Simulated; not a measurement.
**CrB-type AcSi**

Computed with an electronic-structure code (plane waves, PAW, 600 eV cutoff): PBE, scalar-relativistic, no spin polarisation, Γ-centred 8×8×8 mesh, 0.05 eV Gaussian smearing. The datasets are the program's generated set soft_2.

```cif
data_structure
_symmetry_space_group_name_H-M 'Cmcm'
_symmetry_Int_Tables_number 63
_cell_length_a 4.7391
_cell_length_b 11.7306
_cell_length_c 4.0977
_cell_angle_alpha 90.000
_cell_angle_beta 90.000
_cell_angle_gamma 90.000
_cell_volume 227.80
loop_
_atom_site_label
_atom_site_type_symbol
_atom_site_symmetry_multiplicity
_atom_site_Wyckoff_symbol
_atom_site_fract_x
_atom_site_fract_y
_atom_site_fract_z
_atom_site_occupancy
Ac1 Ac 4 c 0.00000 0.14182 0.75000 1
Si1 Si 4 c 0.00000 0.43571 0.75000 1
```

The start was a prototype's sites filled with these elements, not a measured cell.

Which orbitals carry the states at the Fermi level, and how many states are there?

Within 0.1 eV of it: Ac 6d 65 %, Si 3p 17 %, Ac 5f 8 % (shares among the projected shells). The density of states at the Fermi level is about 3.2 states/eV per cell, averaged over 0.3 eV.

Density of states (tetrahedra, averaged over 0.3 eV; states/eV per cell of 4 atoms; energy in eV from the Fermi level; projections on Löwdin-orthogonalised atomic orbitals, summed over sites):

| E | total | Ac 5f | Ac 6d | Si 3p | Si 3s | Ac 7s |
| --- | --- | --- | --- | --- | --- | --- |
| -7.60 | 0.7 | 0.0 | 0.1 | 0.1 | 0.3 | 0.0 |
| -7.30 | 0.6 | 0.0 | 0.1 | 0.1 | 0.3 | 0.0 |
| -7.00 | 0.6 | 0.0 | 0.1 | 0.1 | 0.3 | 0.0 |
| -6.70 | 0.6 | 0.0 | 0.1 | 0.1 | 0.3 | 0.0 |
| -6.40 | 0.6 | 0.0 | 0.1 | 0.1 | 0.3 | 0.0 |
| -6.10 | 0.7 | 0.0 | 0.1 | 0.1 | 0.4 | 0.0 |
| -5.80 | 1.8 | 0.1 | 0.4 | 0.3 | 0.8 | 0.1 |
| -5.50 | 0.8 | 0.0 | 0.2 | 0.1 | 0.4 | 0.1 |
| -5.20 | 0.5 | 0.0 | 0.1 | 0.1 | 0.2 | 0.0 |
| -4.90 | 0.2 | 0.0 | 0.0 | 0.0 | 0.1 | 0.0 |
| -4.60 | 0.0 | 0.0 | 0.0 | 0.0 | 0.0 | 0.0 |
| -4.30 | 0.1 | 0.0 | 0.0 | 0.0 | 0.0 | 0.0 |
| -4.00 | 0.5 | 0.0 | 0.1 | 0.3 | 0.0 | 0.1 |
| -3.70 | 1.3 | 0.0 | 0.3 | 0.7 | 0.0 | 0.2 |
| -3.40 | 2.2 | 0.1 | 0.4 | 1.2 | 0.1 | 0.3 |
| -3.10 | 2.4 | 0.1 | 0.6 | 1.3 | 0.1 | 0.2 |
| -2.80 | 3.5 | 0.2 | 0.8 | 2.1 | 0.1 | 0.2 |
| -2.50 | 2.6 | 0.1 | 0.7 | 1.6 | 0.0 | 0.1 |
| -2.20 | 2.0 | 0.1 | 0.7 | 1.1 | 0.0 | 0.1 |
| -1.90 | 4.0 | 0.2 | 1.3 | 2.1 | 0.1 | 0.2 |
| -1.60 | 3.3 | 0.2 | 1.2 | 1.6 | 0.1 | 0.1 |
| -1.30 | 3.3 | 0.2 | 1.5 | 1.3 | 0.0 | 0.1 |
| -1.00 | 1.2 | 0.1 | 0.7 | 0.4 | 0.0 | 0.0 |
| -0.70 | 1.3 | 0.1 | 0.8 | 0.2 | 0.0 | 0.1 |
| -0.40 | 2.9 | 0.2 | 1.9 | 0.5 | 0.1 | 0.1 |
| -0.10 | 3.1 | 0.2 | 2.0 | 0.5 | 0.1 | 0.1 |
| 0.20 | 4.2 | 0.4 | 2.6 | 0.7 | 0.1 | 0.2 |
| 0.50 | 2.3 | 0.3 | 1.3 | 0.4 | 0.1 | 0.1 |
| 0.80 | 2.3 | 0.3 | 1.2 | 0.4 | 0.1 | 0.1 |
| 1.10 | 2.7 | 0.5 | 1.4 | 0.4 | 0.1 | 0.1 |
| 1.40 | 3.2 | 0.7 | 1.6 | 0.5 | 0.1 | 0.1 |
| 1.70 | 3.5 | 0.9 | 1.5 | 0.5 | 0.2 | 0.2 |
| 2.00 | 4.4 | 1.2 | 2.0 | 0.6 | 0.2 | 0.2 |
| 2.30 | 4.1 | 1.1 | 1.9 | 0.5 | 0.2 | 0.1 |
| 2.60 | 3.8 | 1.1 | 1.8 | 0.4 | 0.2 | 0.1 |
| 2.90 | 4.3 | 1.4 | 1.9 | 0.4 | 0.2 | 0.1 |
| 3.20 | 4.8 | 1.6 | 2.0 | 0.4 | 0.1 | 0.2 |
| 3.50 | 4.5 | 1.8 | 1.7 | 0.4 | 0.1 | 0.2 |
| 3.80 | 5.8 | 2.9 | 1.7 | 0.4 | 0.2 | 0.2 |
| 4.10 | 5.6 | 2.8 | 1.6 | 0.5 | 0.2 | 0.1 |
| 4.40 | 7.0 | 3.8 | 1.9 | 0.5 | 0.2 | 0.2 |
| 4.70 | 8.0 | 4.7 | 2.0 | 0.5 | 0.2 | 0.2 |
| 5.00 | 10.4 | 7.2 | 1.8 | 0.5 | 0.2 | 0.2 |
| 5.30 | 13.5 | 10.3 | 1.8 | 0.5 | 0.3 | 0.1 |
| 5.60 | 19.1 | 15.8 | 1.8 | 0.4 | 0.5 | 0.1 |

Scalar-relativistic only: spin–orbit splittings of the heavy atoms' levels are missing.

Time and hardware: a run of the PBE single point behind this (4 atoms in its input) took 2 min on 2 threads of Arm Neoverse V1, with a peak memory of 1.7 GiB. Launch command: `dft run input.yaml --threads 2 --pin off --max-ram 3072MiB --backend cpu --events-out ev --progress --plain --runs-dir out`. The host was shared, and the program was a development build.
